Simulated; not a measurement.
Clean, relaxed (100) surface of Mo, space group Im-3m (No. 229) (top face towards +c; atoms held fixed, by place in the list: 1, 2):

```
Mo
1.0
     3.12931    0.00000    0.00000
     0.00000    3.12931    0.00000
     0.00000    0.00000   23.25861
Mo
5
Cartesian
  1.5647 1.5647 8.5000
  0.0000 0.0000 10.0647
  1.5647 1.5647 11.5897
  0.0000 0.0000 13.2149
  1.5647 1.5647 14.5935
```

The calculation used an electronic-structure code, DFT PBEsol, scalar-relativistic, plane waves, PAW. Settings: cutoff 420 eV, Γ-centred mesh 9×9×1 on the computed 5-atom cell, Gaussian smearing of 0.10 eV; no spin polarisation. A dipole correction removes the field between periodic images along c.

F (atom) is adsorbed on the top face, one adsorbate per 9.8 Å², and relaxed from 3 starting sites (fractions of a and b). E_ads counts from the clean slab and the free adsorbate (spin-polarised where it has unpaired electrons); negative means bound. Heights count from the highest slab atom after relaxation. Δφ is the top face's. Δp counts per cell along +c. Bonded neighbours lie within 1.25 times the sum of covalent radii (1.35 for H) and, on that scale, within 12 % of the closest. With the adsorbate the cell is lengthened along c to keep the vacuum.

| start | ends at | E_ads (eV) | height (Å) | shortest contact | Δφ (eV) | Δp (e·Å) |
| --- | --- | --- | --- | --- | --- | --- |
| top (Mo) at (0.50, 0.50) | (0.50, 0.50), 1 bonded neighbour (Mo) | -5.49 | 1.84 | F–Mo 1.84 Å | +2.95 | -0.159 |
| bridge (Mo-Mo) at (0.00, 0.50) | (0.00, 0.50), 2 bonded neighbours (Mo) | -5.69 | 1.41 | F–Mo 2.10 Å | +1.68 | -0.093 |
| hollow (over Mo) at (0.00, 0.00) | (0.00, 0.00), 4 bonded neighbours (Mo) | -4.53 | 1.31 | F–Mo 2.57 Å | +2.04 | -0.107 |

Among the sites tried, the lowest end comes from the bridge (Mo-Mo) at (0.00, 0.50) start; other sites may lie lower.

Each end is the local minimum or symmetric point that its start leads to. The slab is only 6.3 Å thick, so the energies aren't converged with thickness.

Spin polarisation was left out, and a magnetic state may lie lower.

Wall-clock times, where recorded: PBEsol cell relaxation, 3 s on 2 threads of Intel Xeon 6975P-C (Granite Rapids); PBEsol relaxation (4 runs, 5 to 6 atoms), 73 s to 2.6 min each on one thread of Arm Neoverse V2; PBEsol single point, 2.4 min on 4 threads (processor not recorded). Launch command of the longest: `dft run input.yaml --threads 1 --pin off --max-ram 2560MiB --backend cpu --events-out ev --progress --plain --runs-dir out`. Each time covers all that its run computed. Some hosts were shared, and the program was a development build.
